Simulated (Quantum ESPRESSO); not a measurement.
## How field gradients follow strain in CO$_{2}$ (P4₂/mnm)

```xyz
6
Lattice="4.8085 0.0000 0.0000 0.0000 4.8085 0.0000 0.0000 0.0000 3.7281" Properties=species:S:1:pos:R:3 pbc="T T T"
C      2.4042     2.4042     0.0000
C      0.0000     0.0000     1.8640
O      0.8247     0.8247     1.8640
O      3.9838     3.9838     1.8640
O      1.5796     3.2289     0.0000
O      3.2289     1.5796     0.0000
```
The geometry is a computed Materials Project entry, not a measured one. It is CO2 in P4₂/mnm; whether this form has been observed was not checked. Stability against distortions was not tested. Forces on the atoms reach 0.11 eV/Å at this level.

Isotropic strain: all lattice vectors are scaled together, so the volume changes by about three times as much; fractional positions kept.

Method: field gradients by a PBE PAW density (pw.x of a modified build of Quantum ESPRESSO, JTH datasets) with the all-electron reconstruction of Petrilli and co-workers, 22.5 Ha, k-mesh 5×5×6 through Γ. Values are those of the named site's first atom. Cores are frozen. Against all-electron runs on small test molecules, this scheme's |Vzz| missed by +9 % on C, −2 to +6 % on O. Static lattice: thermal averaging is not included.

Unchanged cell: Vzz C (a.u.) = -0.514, Vzz O (a.u.) = 0.722.

Task: How do these values move along the path (lattice scale factor: 0.98, 0.99, 1.01, 1.02)?

Result: 
```json
[
 {"lattice scale factor": "0.98", "Vzz C (a.u.)": "-0.529", "Vzz O (a.u.)": "0.612"},
 {"lattice scale factor": "0.99", "Vzz C (a.u.)": "-0.521", "Vzz O (a.u.)": "0.666"},
 {"lattice scale factor": "1", "Vzz C (a.u.)": "-0.514", "Vzz O (a.u.)": "0.722"},
 {"lattice scale factor": "1.01", "Vzz C (a.u.)": "-0.506", "Vzz O (a.u.)": "0.777"},
 {"lattice scale factor": "1.02", "Vzz C (a.u.)": "-0.498", "Vzz O (a.u.)": "0.833"}
]
```
